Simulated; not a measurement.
KBr: structures and their energies

12 relaxations of KBr ended in 3 distinct structures. Computed with r2SCAN (plane waves to 500 eV, PAW, scalar-relativistic).

```tsv
#	space group	Pearson	type	E − E(lowest) (eV/atom)	V (Å³/atom)	gap (eV, no SOC)	coordination	runs ending here
1	Fm-3m	cF8	rock salt type	0.000	36.09	5.07	Br 6 (octahedral), K 6 (octahedral)	9
2	P6₃/mmc	hP4	NiAs type	0.026	36.16	4.99	K 6 (octahedral), Br 6 (trigonal prismatic)	1
3	Pm-3m	cP2	CsCl type	0.052	31.44	4.77	Br 8 (cubic), K 8 (cubic)	2
```

Coordination numbers (neighbours up to the widest gap in distance over summed covalent radii, below 1.35; n+m marks a second, longer set; metal–metal contacts left out). Fm-3m, cF8, rock salt type is the lowest among the structures calculated here.

```cif
data_Br4K4
_chemical_formula_sum 'Br4 K4'
_space_group_name_H-M_alt 'Fm-3m'
_space_group_IT_number 225
_space_group_name_Hall '-F 4 2 3'
_cell_length_a 6.60914
_cell_length_b 6.60914
_cell_length_c 6.60914
_cell_angle_alpha 90.000
_cell_angle_beta 90.000
_cell_angle_gamma 90.000
loop_
_atom_site_label
_atom_site_type_symbol
_atom_site_symmetry_multiplicity
_atom_site_Wyckoff_symbol
_atom_site_fract_x
_atom_site_fract_y
_atom_site_fract_z
_atom_site_occupancy
Br1 Br 4 a 0.00000 0.00000 0.00000 1
K1 K 4 b 0.50000 0.50000 0.50000 1
```
(The calculation used a cell of 2 atoms; values per cell refer to that cell.)

 1 generated cell of layers, chains or molecules, poorly bound without dispersion, is left out. Each run could gain symmetry but not lose that of its start, so entries can be saddle points. Rock salt is KBr's phase at ambient pressure, and the CsCl type is its known high-pressure phase. The NiAs type came from a generated cell and was not matched to a known phase here. Static energies at zero pressure. Each cell has its own k-point mesh; energy differences are given only to the digits this allows. No spin polarisation in the result.
